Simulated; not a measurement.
Formation energy of AgAt (space group F-43m, from a cell of AgI)

Level of theory: DFT, r²SCAN, scalar-relativistic, no spin polarisation; plane waves to 600 eV with PAW datasets, 8×8×8 k-mesh, Gaussian smearing of 0.05 eV. The datasets are the program's generated set soft_2.

This is a trial structure made by placing the elements on a prototype's sites, so it needn't be the stable form.

Symmetry: F-43m, No. 216, cubic system. The conventional cell has a = 6.762 Å, b = 6.762 Å, c = 6.762 Å, α = 90.00°, β = 90.00°, γ = 90.00°. Around Ag (site symmetry -43m) lie 4 At at 2.93 Å. Around At (site symmetry -43m) lie 4 Ag at 2.93 Å. (Shells end 15 % past the nearest neighbour.)

The elements were computed in their standard states with the same datasets, cutoff and functional (metals past bismuth relaxed, though not below 94.5 % of their measured volumes, the rest of the way estimated from pressure and bulk modulus). The standard states of At and Fr have never been measured, so computed structures stand in. Absolute energies hang on the potentials; compare differences alone.

Energy of the relaxed cell (2 atoms, smearing extrapolated to zero): -25370.560 eV. Elements, in eV/atom: Ag -7603.949, At -17766.298.

Question: What is the formation energy?

Answer: [-25370.560 − (1 × -7603.949 + 1 × -17766.298)] / 2 = -0.16 eV/atom, or -15 kJ per mole of atoms.

The value is for 0 K, without zero-point energy. A negative value shows stability against the elements alone, not against other compounds or structures.

Bader charges against formal ones: Ag +0.25 (+1), At −0.25 (−1). The cations give up 25 % of the formal charge; Bader charges stay under formal ones because the anions' density reaches into the cations' basins, the more so the higher the formal charge and the softer the anion.

Formal charges Ag⁺, At⁻ balance and leave closed shells on every ion, so a band insulator is expected, and the gap is 0.92 eV.

Semilocal functionals underestimate band gaps, commonly by a third or more. For elements this heavy, spin–orbit coupling would shift levels and gaps; it isn't included here. The cutoff lies a little under the one recommended for one of the datasets.

Timing: 6 of the runs behind this (r2SCAN single point; inputs of 2 atoms) needed 14 to 71 s of wall time each (median 16 s), on 2 threads of Arm Neoverse N1. Launch command: `dft run input.yaml --threads 2 --pin off --max-ram 3072MiB --backend cpu --events-out ev --progress --plain --runs-dir out`. The hosts were shared with other jobs. The program was a development build.
